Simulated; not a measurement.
TlBr in space group P6_3/mmc (No. 194; Tl on 2c, Br on 2d) at seven volumes, the unnamed program at the PBE level (PAW), shape and atoms relaxed at each. One row is withheld.

| V (Å³/atom) | P (GPa) | gap on the k-mesh (eV) |
|---|---|---|
| 43.302 | 1.49 | 2.92 |
| 44.730 | 0.90 | 2.99 |
| 46.157 | 0.41 | 3.04 |
| 47.585 | 0.00 | 3.09 |
| 49.012 | -0.35 | 3.13 |
| 50.440 | ? | ? |
| 51.867 | -0.87 | 3.19 |

**Question.** Fit the shown pressures and predict the withheld one.

**Answer.** P = (3/2)B₀(x^(7/2) − x^(5/2))[1 + (3/4)(B′ − 4)(x − 1)] with x = (V₀/V)^(2/3). Least squares on the six rows gives V₀ = 47.576 Å³/atom, B₀ = 12.5 GPa, B′ = 4.99. At V = 50.440, x = 0.9618 and P = -0.63 GPa. The run itself gave -0.63 GPa.

**Question.** Do the same for the gap.

**Answer.** A parabola in y = ln(V/V₀) gives E_g = 3.09 + (1.5)y + (-3)y² eV; at y = 0.0585 that is 3.16 eV. The run gave 3.16 eV.

The cell is a constructed one: a structure type filled with these elements; neither database checked (COD, Materials Project) lists it. COD files the formula under space group No. 221, so this cell is another polymorph or a model. Whether it is the stable phase at ambient conditions was not checked. The cell was relaxed with PBE under the symmetry of its start; whether a distortion lowers the energy is not shown. Scalar-relativistic: spin–orbit coupling is off unless named, which matters more the heavier the elements.

Potentials: the later of the program's two PAW sets.
